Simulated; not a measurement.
CdSiP2 (chalcopyrite, space group No. 122), the unnamed program at the r²SCAN level (PAW). The conduction-band minimum lies at Γ, with 1 equivalent valley. Second derivatives d²E/dk² of the lowest band at one valley (eV·Å²), along Cartesian directions:

```json
[
 {"direction": "[100]", "d²E/dk²": "27.57"},
 {"direction": "[010]", "d²E/dk²": "27.57"},
 {"direction": "[001]", "d²E/dk²": "11.96"},
 {"direction": "[110]", "d²E/dk²": "27.48"},
 {"direction": "[101]", "d²E/dk²": "19.77"},
 {"direction": "[011]", "d²E/dk²": "19.77"}
]
```

Q: Find the principal effective masses, the density-of-states mass and the conductivity mass.

A: Off-diagonal terms follow from H_xy = H[110] − (H_xx + H_yy)/2, and m*/mₑ = 7.620 eV·Å² over each eigenvalue: 0.28, 0.28, 0.64. One valley's DOS mass (m₁m₂m₃)^(1/3) = 0.37, conductivity mass 3/(Σ 1/mᵢ) = 0.34 mₑ.

Q: What effective density of states Nc follows at 300 K for parabolic valleys?

A: Nc = 2.509e19 × 1 × (0.37)^(3/2) ≈ 5.6e18 cm⁻³.

Q: With the computed static dielectric constant 12.1 (mean of the diagonal), estimate a hydrogenic donor's binding energy and radius.

A: E = 13.606 eV × 0.34/12.1² ≈ 32 meV; a = 0.529 Å × ε/m* ≈ 19 Å. Semilocal masses tend to be too small when the gap is underestimated.

Space group I-42d (chalcopyrite). The cell was relaxed with r²SCAN under the symmetry of its start. Scalar-relativistic: spin–orbit coupling is off unless named, which matters more the heavier the elements.

Potentials: the later of the program's two PAW sets.
